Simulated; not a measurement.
Te$_{2}$Pt:
```yaml
crystal:
  lattice:
    - [4.01998, 0.00000, 0.00000]
    - [-2.00999, 3.48141, 0.00000]
    - [0.00000, 0.00000, 5.09066]
  atoms:
    - { symbol: Te, position: [0.33333, 0.66667, 0.26328] }
    - { symbol: Te, position: [0.66667, 0.33333, 0.73672] }
    - { symbol: Pt, position: [0.00000, 0.00000, 0.00000] }
```

Relaxed with LDA.

### Question
Decompose the optical modes at the zone centre into irreducible representations, and say which are infrared and Raman allowed.

### Answer
Point group -3m: Γ_opt = A1g + A2u + Eg + Eu. Infrared: A2u, Eu. Raman: A1g, Eg.

### Question
Assign frequencies (DFPT, plane-wave PAW LDA).

### Answer
Eg 108, A1g 157, A2u 164, Eu 173 cm⁻¹.

Space group P-3m1. The LDA relaxation kept the symmetry of its start; of distortions, only those at the zone centre were tested. The run is not spin-polarised. A crystal of weakly bound layers computed without a dispersion correction: the cell and the soft elastic constants depend strongly on that. As this level gives no gap, phonon frequencies hold no LO–TO term and depend on the k-mesh and smearing (Fermi–Dirac, 0.1 eV here). Scalar-relativistic: spin–orbit coupling is off unless named, which matters more the heavier the elements.

Potentials: the later of the program's two PAW sets.
